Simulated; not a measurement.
K2PtC2 in space group P-3m1 (No. 164; K on 2d, Pt on 1b, C on 2c), the unnamed program at the PBEsol level (PAW), all energies at zero smearing, with the estimated change up to a 700 eV cutoff added, with one set of potentials and settings (totals compare only within such a set). Cell of 5 atoms (2 K, 1 Pt, 2 C): -15909.411 eV.

| element | reference phase | E (eV/atom) |
|---|---|---|
| K | Im-3m, 1 atoms in the cell | -1516.0300 |
| Pt | Fm-3m, 1 atoms in the cell | -12383.8180 |
| C | P6_3/mmc, 4 atoms in the cell | -246.6950 |

Formation energy per atom, worked out: (-15909.411 − 2×(-1516.0300) − 1×(-12383.8180) − 2×(-246.6950))/5 = -0.029 eV/atom (-3 kJ per mol of atoms), at 0 K, without zero-point energy or fitted corrections.

The workflow started from a Materials Project entry (that database holds measured and hypothetical structures alike); the Crystallography Open Database copy checked does not list it. Its standing as an ambient phase is unchecked. Symmetry was held in the PBEsol relaxation; its stability against distortions is not shown here. The run is not spin-polarised. The references are the lowest solids computed at this level, not always the standard phases. Scalar-relativistic: spin–orbit coupling is off unless named, which matters more the heavier the elements.

Potentials: the later of the program's two PAW sets.
